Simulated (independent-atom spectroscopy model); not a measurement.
# Photoelectron survey of HoTe

Material: HoTe, density 8.68 g/cm³ (from a cell in the Crystallography Open Database). Simulated without chemical shifts from Dirac-Slater cross sections, dipole angular factors and TPP-2M paths; analyser transmission is flat. The TPP-2M gap parameter is set to 0, which shortens the paths if the solid is an insulator. At this photon energy non-dipole terms are ignored and TPP-2M is extrapolated. Listed are full shells bound by more than 14 eV, with kinetic energy above 150 eV and area above 1 % of the strongest (a doublet is listed only if both partners pass the cuts on binding and kinetic energy, and then whole if its stronger partner passes 1 %); Auger lines and the 2s levels of N, O and F are left out, and shallow levels are bands in real solids.

Input settings:

```yaml
task: "xps"
elements: ["Ho", "Te"]
counts: [1, 1]
density: 8.68   # g/cm^3
photon_energy: 2984.3   # eV
source_analyser_angle: 45   # deg
valence_electrons: 15
tpp_gap_parameter: 0.0   # eV
```

Conditions: photon energy 2984.3 eV, 45° between source and analyser.

```
binding energy (eV)  assignment  relative intensity
               24.1    Ho 5p3/2                 2.7
               30.8    Ho 5p1/2                 1.5
               40.4    Te 4d5/2                 5.5
               41.9    Te 4d3/2                 3.9
               49.3       Ho 5s                 1.4
              103.3       Te 4p                13.1
              160.0       Ho 4d                39.8
              169.4       Te 4s                 4.1
              308.2    Ho 4p3/2                19.4
              343.5    Ho 4p1/2                 9.9
              432.4       Ho 4s                 7.7
              573.0    Te 3d5/2                34.6
              583.4    Te 3d3/2                24.2
              820.8    Te 3p3/2                36.8
              870.8    Te 3p1/2                19.1
             1006.0       Te 3s                13.7
             1351.0    Ho 3d5/2               100.0
             1392.0    Ho 3d3/2                70.0
             1741.0    Ho 3p3/2                48.4
             1923.0    Ho 3p1/2                20.7
             2128.0       Ho 3s                11.4
```

Q: How do the shares of the listed intensity compare with the atomic fractions?

A: Ho: 68.2 % of the intensity, 50.0 % of the atoms; Te: 31.8 % of the intensity, 50.0 % of the atoms. Subshell cross sections and mean free paths differ from peak to peak.
